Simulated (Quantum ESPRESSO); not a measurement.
## LiY(BH₄)₄ (P-42m) under strain

```yaml
crystal:
  lattice:
    - [6.27920, 0.00000, 0.00000]
    - [0.00000, 6.27920, 0.00000]
    - [0.00000, 0.00000, 6.33325]
  atoms:
    - { symbol: Li, position: [0.00000, 0.00000, 0.50000] }
    - { symbol: Y, position: [0.50000, 0.50000, 0.50000] }
    - { symbol: B, position: [0.74462, 0.74462, 0.30937] }
    - { symbol: B, position: [0.74462, 0.25538, 0.69063] }
    - { symbol: B, position: [0.25538, 0.25538, 0.30937] }
    - { symbol: B, position: [0.25538, 0.74462, 0.69063] }
    - { symbol: H, position: [0.76097, 0.76097, 0.50367] }
    - { symbol: H, position: [0.76097, 0.23903, 0.49633] }
    - { symbol: H, position: [0.23903, 0.23903, 0.50367] }
    - { symbol: H, position: [0.23903, 0.76097, 0.49633] }
    - { symbol: H, position: [0.86331, 0.86331, 0.21562] }
    - { symbol: H, position: [0.86331, 0.13669, 0.78438] }
    - { symbol: H, position: [0.13669, 0.13669, 0.21562] }
    - { symbol: H, position: [0.13669, 0.86331, 0.78438] }
    - { symbol: H, position: [0.78230, 0.55550, 0.26667] }
    - { symbol: H, position: [0.55550, 0.21770, 0.73333] }
    - { symbol: H, position: [0.21770, 0.44450, 0.26667] }
    - { symbol: H, position: [0.44450, 0.78230, 0.73333] }
    - { symbol: H, position: [0.78230, 0.44450, 0.73333] }
    - { symbol: H, position: [0.55550, 0.78230, 0.26667] }
    - { symbol: H, position: [0.21770, 0.55550, 0.73333] }
    - { symbol: H, position: [0.44450, 0.21770, 0.26667] }
```
The geometry is a computed Materials Project entry, not a measured one. It is LiY(BH4)4 in P-42m; whether this form has been observed was not checked. Stability against distortions was not tested. Forces on the atoms reach 0.13 eV/Å at this level. The layers lie 2.7 Å apart; this gap hangs on dispersion, and neither it nor the stacking was checked against the measured crystal. The run has no spin polarisation.

Isotropic strain: all lattice vectors are scaled together, so the volume changes by about three times as much; fractional positions kept.

Method: field gradients by a PBE PAW density (pw.x of a modified build of Quantum ESPRESSO, JTH datasets) with the all-electron reconstruction of Petrilli and co-workers, 30 Ha, k-mesh 4×4×4 through Γ. Values are those of the named site's first atom. Cores are frozen. Against all-electron runs on small test molecules, this scheme's |Vzz| missed by +6 % on Li, +19 % on B, −3 to +1 % on H. Y had no test against all-electron runs.

Unchanged cell: Vzz Y (a.u.) = 0.497, Vzz H1 (a.u.) = 0.157, Vzz H2 (a.u.) = 0.188, Vzz H3 (a.u.) = 0.160.

### Question
How do these values move along the path (lattice scale factor: 0.98, 1.02)?

### Answer
```json
[
 {"lattice scale factor": "0.98", "Vzz Y (a.u.)": "0.528", "Vzz H1 (a.u.)": "0.176", "Vzz H2 (a.u.)": "0.211", "Vzz H3 (a.u.)": "0.179"},
 {"lattice scale factor": "1", "Vzz Y (a.u.)": "0.497", "Vzz H1 (a.u.)": "0.157", "Vzz H2 (a.u.)": "0.188", "Vzz H3 (a.u.)": "0.160"},
 {"lattice scale factor": "1.02", "Vzz Y (a.u.)": "0.469", "Vzz H1 (a.u.)": "0.140", "Vzz H2 (a.u.)": "0.167", "Vzz H3 (a.u.)": "0.142"}
]
```
